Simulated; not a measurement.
Calculated ¹⁸⁵Re nuclear quadrupole resonance for Re

Cell: a COD entry.

```
Re
1.0
     2.76080    0.00000    0.00000
    -1.38040    2.39092    0.00000
     0.00000    0.00000    4.45820
Re
2
Direct
  0.33333 0.66667 0.25000
  0.66667 0.33333 0.75000
```

Sites (sets of like atoms) are named by element and the number of their first atom in this list.

Method: Kohn–Sham DFT, PBE, plane waves and PAW, scalar-relativistic, 420 eV cutoff, Γ-centred 14×14×8 k-points, Fermi–Dirac smearing 0.05 eV.

¹⁸⁵Re: I = 5/2, Q = 2180 mb (year-2017 value). Static lattice, zero field.

Task: At which frequencies do the ¹⁸⁵Re NQR lines lie?

Result: For I = 5/2 and η = 0 the lines are 3|C_Q|/20 and twice that; η pulls their ratio below 2.

```tsv
site	atoms	V_zz (10²¹ V/m²)	C_Q (MHz)	η	line frequencies (MHz)
Re	1, 2	-6.38	-336	0.00	50.5, 100.9
```

Task: And for Re-187 (I = 5/2, Q = 2070 mb) on Re?

Result: C_Q scales with Q to -319 MHz, with lines at 47.9, 95.8 MHz.

An axis of threefold or higher order runs through Re, so V_zz lies along it and η is zero.

At this cell the PBE pressure is 6 GPa, so with PBE the cell would grow if it were relaxed. The run finds no gap above 0.1 eV (a metal, or nearly one), so the gradients can move by 10 % or more with the k-mesh. Spin–orbit coupling is left out, which by the program's warning shifts gradients at and beside heavy atoms such as Re by some per cent, and by up to a factor of two.

Cost: the run behind this (2 atoms in its input) took 5.5 s on one thread of Arm Neoverse V1, with a peak memory of 0.38 GiB. Launch command: `dft run input.yaml --threads 1 --pin off --max-ram 3072MiB --backend cpu --events-out ev --progress --plain --runs-dir out`. The host was shared with other jobs. The program was a development build.
